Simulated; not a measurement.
ZrGaCo:
```
ZrGaCo
1.0
    6.98497     0.00000     0.00000
   -3.49249     6.04916     0.00000
    0.00000     0.00000     3.28217
Zr Ga Co
3 3 3
Cartesian
  1.39814   2.42165   1.64108
 -2.09435   3.62752   1.64108
  4.18869   0.00000   1.64108
  2.56751   4.44705   0.00000
 -0.92498   1.60211   0.00000
  1.84996   0.00000   0.00000
  3.49249   2.01639   0.00000
  0.00000   4.03278   0.00000
  0.00000   0.00000   1.64108
```
The run started spin-polarised and ended ferrimagnetic, with the Zr moments opposite to those of Co and a net moment of 1.42 μB per cell.

Relaxed with r²SCAN. Special points in fractions of this cell's reciprocal vectors: Γ (0.000, 0.000, 0.000); M (0.500, 0.000, 0.000); K (0.333, 0.333, 0.000); A (0.000, 0.000, 0.500); L (0.500, 0.000, 0.500); H (0.333, 0.333, 0.500).

Question: List the band energies nearest the Fermi level at these points for r²SCAN (plane waves, PAW).

Answer: In eV from the Fermi level; about four levels below and three above (degenerate sets whole), none deeper than 8.9 eV; points with the same levels are listed once.

```
k                            below           above
---  -----------------------------  --------------
Γ ↑        -1.43 -1.43 -0.02 -0.02  0.53 1.29 1.29
M ↑        -1.54 -1.24 -0.72 -0.58  0.03 0.69 0.73
K ↑  -1.52 -1.52 -0.29 -0.29 -0.28  0.70 0.77 0.77
A ↑        -1.25 -1.02 -0.62 -0.62  0.17 0.17 0.44
L ↑        -0.85 -0.61 -0.38 -0.24  1.06 1.81 1.89
H ↑        -0.62 -0.50 -0.50 -0.50  1.21 1.21 1.66
Γ ↓        -1.04 -1.04 -0.66 -0.66  0.23 0.23 1.13
M ↓        -0.92 -0.51 -0.29 -0.15  0.50 1.04 1.21
K ↓  -1.22 -1.22 -0.83 -0.83 -0.81  0.03 0.03 0.17
A ↓        -0.87 -0.87 -0.24 -0.24  0.01 0.33 0.33
L ↓        -0.64 -0.64 -0.34 -0.17  0.60 0.72 0.74
H ↓        -0.57 -0.57 -0.16 -0.13  0.63 0.63 0.67
```

Space group P-62m. The first step of the workflow began from a Materials Project structure, measured or hypothetical; the Crystallography Open Database copy checked does not list it. Its standing as an ambient phase is unchecked. The cell keeps a stress of up to 0.3 GPa. The r²SCAN relaxation kept the symmetry of its start; whether a distortion lowers the energy is not shown. Spin order of the final state: ferrimagnetic, the only order run, not a proven ground state. The program gave a warning on the electronic state, which may not be the lowest. For itinerant 3d metals, meta-GGAs of the SCAN family and hybrids are commonly reported to give too large moments. Point labels and valley counts follow the cell and symmetry of the run. Scalar-relativistic: spin–orbit coupling is off unless named, which matters more the heavier the elements.

Potentials: the later of the program's two PAW sets.
